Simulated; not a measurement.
Zr: 91Zr nuclear quadrupole resonance

Cell: a COD entry whose atoms were relaxed with PBE, the cell held.

```
CELL_PARAMETERS angstrom
3.23200 0.00000 0.00000
-1.61600 2.79899 0.00000
0.00000 0.00000 5.14700
ATOMIC_POSITIONS crystal
Zr 0.33333 0.66667 0.25000
Zr 0.66667 0.33333 0.75000
```

Atom numbers follow the list; atoms alike are taken as one site, whose name carries the number of the first.

All values are calculated (DFT, r2SCAN, plane waves and PAW, scalar-relativistic, 500 eV cutoff, Γ-centred 12×12×7 k-points, Fermi–Dirac smearing 0.05 eV), not measured.

91Zr: I = 5/2, Q = -176.0 mb (year-2017 value). Static lattice, zero field.

Question: The simulated lines lie at 2.84, 5.69 MHz. What are |C_Q|, η and |V_zz| at Zr?

Answer: For I = 5/2 and η = 0 the lines are 3|C_Q|/20 and twice that; η pulls their ratio below 2. Here |C_Q| = 19.0 MHz, η = 0.00 and |V_zz| = 4.45 × 10²¹ V/m². The calculation gives V_zz positive; the lines don't show the sign. The site has 12 Zr at 3.18–3.23 Å.

An axis of threefold or higher order runs through Zr, so V_zz lies along it and η is zero.

The run finds no gap above 0.1 eV (a metal, or nearly one), so the gradients can move by 10 % or more with the k-mesh. Without spin–orbit coupling (the program notes it for Zr) the gradients can shift by some per cent, and by up to a factor of two, as the program warns.

The run behind this (2 atoms in its input) needed 10 s on one thread of Arm Neoverse V2, with a peak memory of 0.47 GiB. The command was `dft run input.yaml --threads 1 --pin off --max-ram 3072MiB --backend cpu --events-out ev --progress --plain --runs-dir out`. The host was shared, so the time is rough. The program was a development build.
